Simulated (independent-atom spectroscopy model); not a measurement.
Calculated for a thin film: kinematic factor at the mean atomic weight, Rutherford cross section in the laboratory frame with L'Ecuyer screening, area = atoms × cross section. Energy loss, isotope splitting and nuclear resonances are left out, resolution is ideal, and atoms about as light as the ion give no peak. Conditions: 2 MeV ⁴He ions, scattering angle 170°.

Task: Which composition gives this spectrum?

```
energy (keV)  relative intensity
        1131                36.4
        1403                83.9
        1525               100.0
```

In this model the signal per atom, relative to the largest, is 0.243 for the peak at 1131, 0.560 for the peak at 1403, 1.00 for the peak at 1525.

A. Sc₃Si₃Ni
B. Sc₃Si₃Ni₂
C. Sc₃Si₄Ni₄
D. ScSiNi

Result: B. Assignments: 1131 Si, 1403 Sc, 1525 Ni. Intensity over signal per atom gives Si 36.4/0.243 ≈ 150, Sc 83.9/0.560 ≈ 150, Ni 100.0/1.00 ≈ 100, in the ratio 3 : 3 : 2.
